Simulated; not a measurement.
ZrN (rock salt)

```
ZrN
1.0
    0.00000     2.29309     2.29309
    2.29309     0.00000     2.29309
    2.29309     2.29309     0.00000
N Zr
1 1
Direct
  0.00000   0.00000   0.00000
  0.50000   0.50000   0.50000
```

The slice is a {111} plane (indices of the conventional cell) through the point (0.500, 0.500, 0.500) (fractional), spanned by u = [100] and v = [-1 2 0] in vectors of this cell: u (3.24 Å) and v (5.62 Å, at 90° to u). It covers one period; positions are fractions (u, v).

Method: r2SCAN (plane waves to 500 eV, PAW, scalar-relativistic). k mesh 17×17×17. These are valence fields of a PAW run, semicore shells included where kept as valence: close to a nucleus they are smooth pseudo fields. ZrN is run without spin polarisation. ZrN was relaxed with its symmetry unable to fall.

Question: Predict the map of the electron localisation function (ELF) on the slice.

Answer: 
| v \ u | 0.00 | 0.12 | 0.25 | 0.38 | 0.50 | 0.62 | 0.75 | 0.88 |
|---|---|---|---|---|---|---|---|---|
| 0.86 | 0.71 | 0.55 | 0.14 | 0.17 | 0.33 | 0.17 | 0.14 | 0.55 |
| 0.71 | 0.27 | 0.21 | 0.11 | 0.10 | 0.11 | 0.10 | 0.11 | 0.21 |
| 0.57 | 0.19 | 0.10 | 0.53 | 0.81 | x | 0.81 | 0.53 | 0.10 |
| 0.43 | 0.19 | 0.10 | 0.53 | 0.81 | x | 0.81 | 0.53 | 0.10 |
| 0.29 | 0.27 | 0.21 | 0.11 | 0.10 | 0.11 | 0.10 | 0.11 | 0.21 |
| 0.14 | 0.71 | 0.55 | 0.14 | 0.17 | 0.33 | 0.17 | 0.14 | 0.55 |
| 0.00 | x | x | 0.70 | 0.10 | 0.13 | 0.10 | 0.70 | x |

Values: electron localisation function (ELF). Points within 0.5 Å of a nucleus are blanked (x), as the pseudised field means little there.
